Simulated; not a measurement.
A starting guess for Li$_{4}$Nb$_{6}$O$_{18}$Zn:

```yaml
crystal:
  lattice:
    - [5.19055, 0.00000, 0.00000]
    - [-2.59528, 4.49515, 0.00000]
    - [0.00000, 0.00000, 14.01469]
  atoms:
    - { symbol: Li, position: [0.66667, 0.33333, 0.55162] }
    - { symbol: Li, position: [0.33333, 0.66667, 0.38495] }
    - { symbol: Li, position: [0.33333, 0.66667, 0.88495] }
    - { symbol: Li, position: [0.00000, 0.00000, 0.71828] }
    - { symbol: Nb, position: [0.33333, 0.66667, 0.16619] }
    - { symbol: Nb, position: [0.66667, 0.33333, 0.33286] }
    - { symbol: Nb, position: [0.00000, 0.00000, 0.49953] }
    - { symbol: Nb, position: [0.33333, 0.66667, 0.66619] }
    - { symbol: Nb, position: [0.66667, 0.33333, 0.83286] }
    - { symbol: Nb, position: [0.00000, 0.00000, 0.99953] }
    - { symbol: O, position: [0.03868, 0.71414, 0.10340] }
    - { symbol: O, position: [0.67546, 0.96132, 0.10340] }
    - { symbol: O, position: [0.00880, 0.38081, 0.27006] }
    - { symbol: O, position: [0.28586, 0.32454, 0.10340] }
    - { symbol: O, position: [0.37201, 0.99120, 0.27006] }
    - { symbol: O, position: [0.61919, 0.62799, 0.27006] }
    - { symbol: O, position: [0.70534, 0.04747, 0.43673] }
    - { symbol: O, position: [0.34213, 0.29466, 0.43673] }
    - { symbol: O, position: [0.67546, 0.71414, 0.60340] }
    - { symbol: O, position: [0.95253, 0.65787, 0.43673] }
    - { symbol: O, position: [0.03868, 0.32454, 0.60340] }
    - { symbol: O, position: [0.28586, 0.96132, 0.60340] }
    - { symbol: O, position: [0.37201, 0.38081, 0.77006] }
    - { symbol: O, position: [0.00880, 0.62799, 0.77006] }
    - { symbol: O, position: [0.34213, 0.04747, 0.93673] }
    - { symbol: O, position: [0.61919, 0.99120, 0.77006] }
    - { symbol: O, position: [0.70534, 0.65787, 0.93673] }
    - { symbol: O, position: [0.95253, 0.29466, 0.93673] }
    - { symbol: Zn, position: [0.00000, 0.00000, 0.21828] }
```

Question: What pressure and largest force component does plane-wave PAW r²SCAN find here?

Answer: -4.0 GPa and 4.25 eV/Å.

Question: Cell and atoms are relaxed under the start's symmetry. What changes?

Answer: The volume shrinks by 1.9 % and the energy changes by -30 meV/atom; space group P3. Structure at the end of this first relaxation, on a coarse k-mesh:
```yaml
crystal:
  lattice:
    - [5.16341, 0.00000, 0.00000]
    - [-2.58171, 4.47165, 0.00000]
    - [0.00000, 0.00000, 13.89371]
  atoms:
    - { symbol: Li, position: [0.66667, 0.33333, 0.55809] }
    - { symbol: Li, position: [0.33333, 0.66667, 0.38769] }
    - { symbol: Li, position: [0.33333, 0.66667, 0.88239] }
    - { symbol: Li, position: [0.00000, 0.00000, 0.72251] }
    - { symbol: Nb, position: [0.33333, 0.66667, 0.16303] }
    - { symbol: Nb, position: [0.66667, 0.33333, 0.33916] }
    - { symbol: Nb, position: [0.00000, 0.00000, 0.50400] }
    - { symbol: Nb, position: [0.33333, 0.66667, 0.66903] }
    - { symbol: Nb, position: [0.66667, 0.33333, 0.83634] }
    - { symbol: Nb, position: [0.00000, 0.00000, 0.99409] }
    - { symbol: O, position: [0.05655, 0.73991, 0.10466] }
    - { symbol: O, position: [0.68336, 0.94345, 0.10466] }
    - { symbol: O, position: [0.00819, 0.37048, 0.27295] }
    - { symbol: O, position: [0.26009, 0.31664, 0.10466] }
    - { symbol: O, position: [0.36229, 0.99181, 0.27295] }
    - { symbol: O, position: [0.62952, 0.63771, 0.27295] }
    - { symbol: O, position: [0.70472, 0.04719, 0.43691] }
    - { symbol: O, position: [0.34247, 0.29528, 0.43691] }
    - { symbol: O, position: [0.67603, 0.71380, 0.60232] }
    - { symbol: O, position: [0.95281, 0.65753, 0.43691] }
    - { symbol: O, position: [0.03777, 0.32397, 0.60232] }
    - { symbol: O, position: [0.28620, 0.96223, 0.60232] }
    - { symbol: O, position: [0.37438, 0.38179, 0.76744] }
    - { symbol: O, position: [0.00741, 0.62562, 0.76744] }
    - { symbol: O, position: [0.33390, 0.03461, 0.93000] }
    - { symbol: O, position: [0.61821, 0.99259, 0.76744] }
    - { symbol: O, position: [0.70071, 0.66610, 0.93000] }
    - { symbol: O, position: [0.96539, 0.29929, 0.93000] }
    - { symbol: Zn, position: [0.00000, 0.00000, 0.21722] }
```

The start of the workflow was typed in or built on a structure type; neither database checked (COD, Materials Project) lists it. Whether it is the stable phase at ambient conditions was not checked. Symmetry was held in the r²SCAN relaxation; whether a distortion lowers the energy is not shown. The run is not spin-polarised.

Potentials: the later of the program's two PAW sets.
